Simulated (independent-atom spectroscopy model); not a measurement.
**X-ray reflectivity of La₂O₃ / ZnSe / MoS₂ / Sn / SiC**

Simulated: specular X-ray reflectivity by Parratt recursion with Névot-Croce roughness and Henke factors; no beam divergence or background; θ is the grazing angle of incidence, not 2θ. Photon energy 8047.8 eV; layers from the top.

| layer | density (g/cm³) | thickness (nm) | roughness of its top (nm) |
| --- | --- | --- | --- |
| La₂O₃ | 6.06 | 19.2 | 0.5 |
| ZnSe | 4.83 | 20 | 0.97 |
| MoS₂ | 4.32 | 7.72 | 0.1 |
| Sn | 6.23 | 41.1 | 0.81 |
| SiC | 3.21 | substrate | 0.37 |

```
θ (°)  log₁₀ R
 0.06    -0.02
 0.07    -0.03
 0.08    -0.03
 0.09    -0.04
  0.1    -0.04
 0.11    -0.05
 0.12    -0.05
 0.13    -0.05
 0.14    -0.06
 0.15    -0.07
 0.16    -0.07
 0.17    -0.08
 0.18    -0.08
 0.19    -0.09
  0.2    -0.10
 0.21    -0.11
 0.22    -0.11
 0.23    -0.12
 0.24    -0.14
 0.25    -0.15
 0.26    -0.16
 0.27    -0.18
 0.28    -0.21
 0.29    -0.24
  0.3    -0.29
 0.31    -0.33
 0.32    -0.37
 0.33    -0.49
 0.34    -0.60
 0.35    -0.63
 0.36    -0.69
 0.37    -0.85
 0.38    -1.11
 0.39    -1.26
  0.4    -1.32
 0.41    -1.29
 0.42    -1.25
 0.43    -1.38
 0.44    -1.59
 0.45    -1.57
 0.46    -1.52
 0.47    -1.54
 0.48    -1.49
 0.49    -1.44
  0.5    -1.54
 0.51    -1.80
 0.52    -1.99
 0.53    -1.95
 0.54    -1.99
 0.55    -2.10
 0.56    -2.05
 0.57    -1.97
 0.58    -2.08
 0.59    -2.40
  0.6    -2.53
 0.61    -2.29
 0.62    -2.20
 0.63    -2.27
 0.64    -2.26
 0.65    -2.15
```

The reflectivity stays below one half from 0.31° on. Away from its ends the grid shows 6 minima deeper than 0.02 in log₁₀ R, and log₁₀ R is -2.1 at 0.65°.
